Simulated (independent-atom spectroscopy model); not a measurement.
# Fe₂B: calculated X-ray and electron spectroscopy data

Density 7.473 g/cm³ (from a cell in the Crystallography Open Database); formula mass 123 g/mol; mass fractions Fe 91.2 %, B 8.8 %.

**Photoelectron survey.** Simulated without chemical shifts from Dirac-Slater cross sections, dipole angular factors and TPP-2M paths; analyser transmission is flat. The TPP-2M gap parameter is set to 0, which shortens the paths if the solid is an insulator. At this photon energy non-dipole terms are ignored and TPP-2M is extrapolated. Listed are full shells bound by more than 14 eV, with kinetic energy above 150 eV and area above 1 % of the strongest (a doublet is listed only if both partners pass the cuts on binding and kinetic energy, and then whole if its stronger partner passes 1 %); Auger lines and the 2s levels of N, O and F are left out, and shallow levels are bands in real solids.

Conditions: photon energy 9251.7 eV, 54.7° between source and analyser.

```csv
binding energy (eV),assignment,relative intensity
52.7,Fe 3p,1.8
91.3,Fe 3s,3.4
706.8,Fe 2p3/2,8.7
719.9,Fe 2p1/2,4.7
844.6,Fe 2s,22.1
7112.0,Fe 1s,100.0
```

**X-ray fluorescence.** Calculated with the Sherman equation for a thick sample under monochromatic light: primary fluorescence only, ideal detector. Only a fixed set of main lines is modelled (Kα, Kβ; from Sc Lℓ, Lη, Lα, Lβ1-4,6,15, Lγ1-3; from Gd Mα and Mβ, which are rough), and Siegbahn partners within 80 eV are merged at their weighted mean. Lines under 1 keV or 0.3 % are left out.

Conditions: 40 keV photons, incidence 90°, take-off 30° from the surface.

```csv
energy (keV),assignment,relative intensity,depth (μm)
6.400,"Fe Kα1,2",100.0,10
7.058,"Fe Kβ1,3",17.4,13
```

The depth is the 1/e sampling depth of each line in this geometry.

**Core-loss edges.** Calculated core-loss signals from Born partial cross sections, each subshell integrated from its own tabulated edge; fine structure, white lines and giant resonances are missing. Listed are K, p, d and f edges from 35 to 3200 eV; where a pair is split by more than 0.35 of the window only the lower edge is given, and overlap of windows is ignored.

Conditions: 200 keV beam, collection semi-angle 50 mrad, window 100 eV.

```csv
edge (eV),assignment,relative intensity,cross section (b)
53,"Fe M2,3",100.0,48700
188,B K,13.9,13600
707,"Fe L2,3",7.9,3830
```

**X-ray optical constants.** Computed refractive index n = 1 − δ + iβ (Henke tables, independent atoms, no near-edge structure). The attenuation length counts photoabsorption alone, and no critical angle is given where β exceeds 0.3 δ.

```
hν (eV)          δ          β  attenuation length (μm)  critical angle (°)
   99.8  5.338e-02  3.986e-02                   0.0248                   –
  183.3  2.034e-02  1.149e-02                   0.0468                   –
    203  1.883e-02  1.117e-02                   0.0435                   –
  392.4  6.227e-03  1.610e-03                    0.156                6.39
   2980  1.613e-04  1.256e-05                     2.64                1.03
 2984.3  1.608e-04  1.249e-05                     2.65                1.03
 4510.8  6.880e-05  2.669e-06                     8.19               0.672
 5414.7  4.703e-05  1.346e-06                     13.5               0.556
   8270  2.044e-05  2.280e-06                     5.23               0.366
22162.9  2.970e-06  5.599e-08                     79.5               0.140
```

The total electron density is 2.09 per Å³.
